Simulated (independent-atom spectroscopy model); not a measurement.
Simulated for a thin foil from relativistic binary-encounter-Bethe cross sections with tabulated yields, Coster-Kronig feeding and branching; no absorption or detector response. Only a fixed set of main lines is modelled (Kα, Kβ; from Sc Lℓ, Lη, Lα, Lβ1-4,6,15, Lγ1-3; from Gd Mα and Mβ, which are rough), and Siegbahn partners within 80 eV are merged at their weighted mean. Lines under 0.5 % are left out. Conditions: 100 keV beam, spectrum up to 20 keV.

Q: Which composition gives this spectrum?

```
energy (keV)  relative intensity
       0.525               100.0
       0.884                 2.1
       0.907                0.75
       1.012                37.6
       1.035                14.6
       1.107                 2.0
       3.954                 1.3
       4.121                 2.5
       4.465                32.4
       4.529                0.79
       4.649                65.2
       4.827                14.4
       4.897                 5.6
       5.042                28.7
       5.062                 4.4
       5.143                 6.7
       5.157                 5.1
       5.212                0.58
       5.384                10.7
       5.531                 2.3
       5.792                 4.8
       5.804                 1.3
       6.069                 2.6
       8.631                30.3
       9.572                 4.2
```

In this model the signal per atom, relative to the largest, is 0.532 for the peak at 0.525, 1.00 for the peak at 1.012, 0.863 for the peak at 4.465, 0.868 for the peak at 4.649.

A. Ba₂La₂ZnO₄
B. BaLa₂ZnO₅
C. Ba₂La₂Zn₃O₄
D. Ba₂La₂Zn₃O₃

A: B. Assignments: 0.525 O Kα1,2, 0.884 Zn Lℓ, 0.907 Zn Lη, 1.012 Zn Lα1,2, 1.035 Zn Lβ1, 1.107 Zn Lβ3,4, 3.954 Ba Lℓ, 4.121 La Lℓ, 4.465 Ba Lα1,2, 4.529 La Lη, 4.649 La Lα1,2, 4.827 Ba Lβ1, 4.897 Ba Lβ3,4, 5.042 La Lβ1, 5.062 La Lβ4, 5.143 La Lβ3, 5.157 Ba Lβ2,15, 5.212 La Lβ6, 5.384 La Lβ2,15, 5.531 Ba Lγ1, 5.792 La Lγ1, 5.804 Ba Lγ2,3, 6.069 La Lγ2,3, 8.631 Zn Kα1,2, 9.572 Zn Kβ1,3. Intensity over signal per atom gives O 100.0/0.532 ≈ 190, Zn 37.6/1.00 ≈ 38, Ba 32.4/0.863 ≈ 38, La 65.2/0.868 ≈ 75, in the ratio 5 : 1 : 1 : 2.
